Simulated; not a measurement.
H:
```xyz
4
Lattice="3.4840 0.0000 0.0000 -1.7420 3.0172 0.0000 0.0000 0.0000 5.3538" Properties=species:S:1:pos:R:3 pbc="T T T"
H      0.0000     2.0115     0.9676
H      1.7420     1.0057     4.3862
H      1.7420     1.0057     3.6445
H      0.0000     2.0115     1.7093
```

Relaxed with r²SCAN+D4. Special points in fractions of this cell's reciprocal vectors: Γ (0.000, 0.000, 0.000); M (0.500, 0.000, 0.000); K (0.333, 0.333, 0.000); A (0.000, 0.000, 0.500); L (0.500, 0.000, 0.500); H (0.333, 0.333, 0.500).

Q: List the band energies nearest the valence-band maximum at these points for DFT-r²SCAN+D4 with PAW potentials.

A: In eV from the valence-band maximum; about four levels below and three above (degenerate sets whole), none deeper than 8.9 eV; points with the same levels are listed once.

```json
[
 {"k": "Γ", "below": "-1.53 -0.11", "above": "9.52 14.00 17.21"},
 {"k": "M", "below": "-0.50 -0.07", "above": "11.50 12.45 13.61"},
 {"k": "K", "below": "-0.21 -0.21", "above": "12.07 13.61 13.61"},
 {"k": "A", "below": "-0.90 -0.90", "above": "11.47 11.47 18.41 18.41"},
 {"k": "L", "below": "-0.28 -0.28", "above": "11.07 11.07 15.45 15.45"},
 {"k": "H", "below": "-0.20 -0.20", "above": "11.78 11.78 13.41 13.41"}
]
```

Space group P6_3/mmc. Symmetry was held in the r²SCAN+D4 relaxation. The substance is a gas or liquid at ambient conditions; this is its low-temperature solid.

Potentials: the later of the program's two PAW sets.
